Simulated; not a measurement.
Mo$_{2}$CO$_{2}$:
```
CELL_PARAMETERS angstrom
      2.91055     0.00000     0.00000
     -1.45528     2.52061     0.00000
      0.00000     0.00000    37.00000
ATOMIC_POSITIONS crystal
  O  0.33333 0.66667 0.43092
  Mo 0.66667 0.33333 0.46283
  C  0.00000 0.00000 0.50049
  Mo 0.33333 0.66667 0.53635
  O  0.00000 0.00000 0.56908
```
Free-standing layer in the xy plane with vacuum along z and no interaction between images.

Relaxed with PBE.

Problem. Tabulate the total density of states from PBE (plane waves, PAW).

Solution. States/eV per cell of 5 atoms, means over 0.25 eV bins, energy of the bin centre from the Fermi level.

```csv
E (eV),total
-7.85,0.00
-7.60,0.09
-7.35,1.02
-7.10,1.45
-6.85,2.32
-6.60,2.53
-6.35,1.95
-6.10,5.50
-5.85,5.08
-5.60,3.90
-5.35,3.97
-5.10,4.19
-4.85,5.81
-4.60,4.52
-4.35,5.56
-4.10,4.78
-3.85,2.75
-3.60,1.66
-3.35,2.46
-3.10,2.63
-2.85,2.99
-2.60,4.27
-2.35,1.73
-2.10,0.82
-1.85,0.00
-1.60,1.47
-1.35,2.63
-1.10,2.05
-0.85,1.37
-0.60,0.51
-0.35,4.27
-0.10,3.91
0.15,1.44
0.40,1.06
0.65,0.94
0.90,1.08
1.15,2.69
1.40,2.63
1.65,2.76
1.90,3.07
2.15,4.54
2.40,4.71
2.65,1.85
2.90,2.83
3.15,3.42
3.40,4.80
3.65,2.96
3.90,2.18
4.15,1.75
4.40,1.38
4.65,0.91
```

Space group P3m1 (M2XT2 MXene (mixed sites)-type). The layer was typed in or built on a layer type; whether it exists free-standing was not checked. The cell was relaxed with PBE under the symmetry of its start; its stability against distortions is not shown here. No spin polarisation was allowed. No Hubbard U is applied. Scalar-relativistic: spin–orbit coupling is off unless named, which matters more the heavier the elements.

Potentials: the later of the program's two PAW sets.
